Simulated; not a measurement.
## Li$_{4}$Ga$_{2}$B: settings compared

Input:

```yaml
crystal:
  lattice:
    - [4.411262, 0.0, 0.0]
    - [-2.205631, 3.820272, 0.0]
    - [-2.205631, 1.273424, 6.039433]
  atoms:
    - { symbol: Ga, position: [0.40695, 0.59305, 0.22085] }
    - { symbol: Ga, position: [0.26645, 0.73355, 0.79935] }
    - { symbol: B, position: [0.1244, 0.8756, 0.3732] }
    - { symbol: Li, position: [0.836, 0.164, 0.508] }
    - { symbol: Li, position: [0.7006, 0.2994, 0.1018] }
    - { symbol: Li, position: [0.9967, 0.0033, 0.9901] }
    - { symbol: Li, position: [0.541, 0.459, 0.623] }
  symmetry: { tolerance: 0.0003 }
kpoints:
  mp_grid: { grid: [5, 5, 5], shift: [0, 0, 0] }
magnetization:
  spin_polarized: false
scf:
  occupations: { method: gaussian, width: 0.14 }
hamiltonian:
  pseudopotentials: { kind: paw }
  xc: pbe
basis:
  ecutwfc: 420
output:
  forces: true
  stress: true
  eigenvalues: true
```

The command:

```bash
dft run input.yaml --threads 1 --pin off --max-ram 2560MiB --backend cpu --events-out ev --progress --plain --runs-dir out
```

Origin of the cell: a known structure type with other elements, at an estimated volume, so it need not be a known compound.

Output of this run (shortened):

```
SCF iter   1: F=—  HF=-8540.206433 eV  Δρ=3.51e-3  dr2=6.31e-2
SCF iter   2: F=—  HF=-8540.197398 eV  Δρ=1.87e-3  dr2=2.07e-2
SCF iter   3: F=—  HF=-8540.194088 eV  Δρ=1.08e-3  dr2=3.08e-3
SCF iter   4: F=—  HF=-8540.193014 eV  Δρ=4.49e-4  dr2=6.10e-4
SCF iter   5: F=—  HF=-8540.192826 eV  Δρ=1.71e-4  dr2=5.71e-5
SCF iter   6: F=—  HF=-8540.192832 eV  Δρ=4.87e-5  dr2=2.48e-6
SCF iter   7: F=—  HF=-8540.192832 eV  Δρ=3.19e-5  dr2=6.31e-7
SCF iter   8: F=-8540.192831 eV  HF=-8540.192831 eV  Δρ=6.77e-6  dr2=6.05e-8
SCF 1 converged in 8 iterations: F = -8540.192831 eV  dr2 = 6.05e-8
SCF converged after 8 iterations
Free energy (F): -8540.192831 eV
Harris-Foulkes:  -8540.192831 eV  (|F-HF|=3.43e-8)
Internal energy: -8540.172762 eV  (E = F + TS)
E sigma→0 (E₀):  -8540.182796 eV
Entropy (-TS):   -0.020070 eV (-2.867 meV/atom)
Fermi energy:    5.587348 eV
--- Per-component energies (eV) ---
  E_band       = -486.201970
  E_kinetic    = 356.906657
  E_local      = -4836.232187  (includes V_loc(G=0)·N_el)
  E_nonlocal   = 725.090452
  E_hartree    = 2170.857201
  E_xc         = -210.403040
  E_vxc        = -205.598459  (∫ρ·V_xc dr)
  E_paw        = -4135.537270  (= ΣΔE_a)
  E_vpaw       = -868.081055  (= ΣTr[D̂ρ^β])
  E_aug_tail   = -0.000156  (compensation charges beyond the density's cutoff)
  E_ewald      = -2610.854419
  E_smearing   = -0.020070  (= −TS)
  Σ components = -8540.192831   (vs F -8540.192831, Δ=0.00e0)
--- Forces (eV/Å), atoms counted from 1 ---
  atom   1  Ga     0.000000    -0.000000     0.178337
  atom   2  Ga    -0.000000     0.000000    -1.030511
  atom   3  B      0.000000    -0.000000     0.677669
  atom   4  Li     0.000000    -0.000000     0.255917
  atom   5  Li    -0.000000     0.000000    -0.446749
  atom   6  Li     0.000000     0.000000    -0.202848
  atom   7  Li     0.000000    -0.000000     0.568210
  max |Σ_I F_I| component: 2.55e-5 eV/Å
--- Stress (GPa, compression-positive) ---
       -5.000910      -0.000000       0.000000
       -0.000000      -5.000910      -0.000000
        0.000000      -0.000000      -1.713027
  P = ⅓ Tr σ = -3.9049 GPa (-39.049 kbar)
```

The same input was run again with these changes:

1. `scf.n_extra_bands` default → 2
2. `crystal.symmetry` { tolerance: 0.0003 } → { detect: false }; `basis.ecutwfc` 420 → "450 eV"
3. `hamiltonian.dispersion` default → d3bjatm; `kpoints.mp_grid.grid` [5, 5, 5] → [2, 2, 2]
4. `magnetization` { spin_polarized: false } → { spin_polarized: true, spin_orbit: true }; `hamiltonian.pseudopotentials` { kind: paw } → { kind: nc }; `scf.max_iter` default → 80; typed moments: none

```tsv
run	end	SCF iterations	P (GPa)	max force component (eV/Å)	gap on mesh (eV)	moment (μB)	ΔE(σ→0) (meV/atom)
base	converged	8	-3.90	1.031	–	–	0
1	converged	8	-3.90	1.031	–	–	0.00
2	converged	8	-3.91	1.031	–	–	-0.29
3	converged	7	-5.29	1.524	–	–	–
4	input refused	0	–	–	–	–	–
```

Energies are compared only where functional, datasets, charge and starting cell are the same.

Not properties of the system: run 3 (too coarse or loose: `kpoints.mp_grid.grid` = [2, 2, 2]).

Caveats of the base run: no moments, though an odd count or open d shells may carry them; the k mesh is coarse if the cell is a metal.

The base run ran for 4.9 s on 1 thread of Arm Neoverse V2 (shared host), peak memory 0.33 GiB, from the program's own first density.
